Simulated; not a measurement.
What DFT gives for BaTiO3

```
Ba Ti O
1.0
     4.01333    0.00000    0.00000
     0.01100    4.01331    0.00000
     0.02199    0.02193    8.02660
Ba Ti O
2 2 6
Cartesian
  0.0000 0.0000 0.0000
  0.0110 0.0110 4.0133
  1.9583 1.9530 1.9477
  1.9693 1.9639 5.9610
  2.0478 2.0422 0.0742
  2.0588 2.0531 4.0875
  0.0854 2.0476 2.0420
  0.0964 2.0585 6.0553
  2.0478 0.0798 2.0420
  2.0588 0.0908 6.0553
```

Level: LDA, with U_eff = 5.13 eV on Ti d (all-electron-ortho-atomic projectors), collinear spin; 420 eV; 5×5×3 (shifted by 0.5, 0.5, 0.5 steps) mesh; fermi-dirac occupations (width 0.1 eV); the program, fixed geometry.

The state carries no moments; the state need not be the lowest.

Q: Metal or insulator? Give the gap.

A: The gap is 2.84 eV, indirect or between spins (the least direct gap found is 3.03 eV).

Q: Where is the largest force?

A: The largest is on Ti3 (and as large on other atoms): 0.45 eV/Å, components (0.26, 0.26, 0.26). It makes 121° with the line to a nearest neighbour, O7 at 1.88 Å.

Q: What is the character of the valence top and the conduction bottom?

A: Within 0.7 eV of the edges, the states project mainly on O p (95 %) below the gap and on Ti d (86 %) above it.

Q: Which element gives electrons and which takes them?

A: Bader charges in e: Ba +1.52, Ti +2.32, O -1.28. In the mean Ti gives up most and O takes most.

Q: Is the cell too large or too small?

A: The pressure is -5.2 GPa (compression positive), so with the atoms held at these fractions the cell would first shrink.

Origin: a database entry at a rescaled volume.

The run behind this (10 atoms in its input) took 80 s of wall time on 2 threads (processor not recorded). The program was a development build.
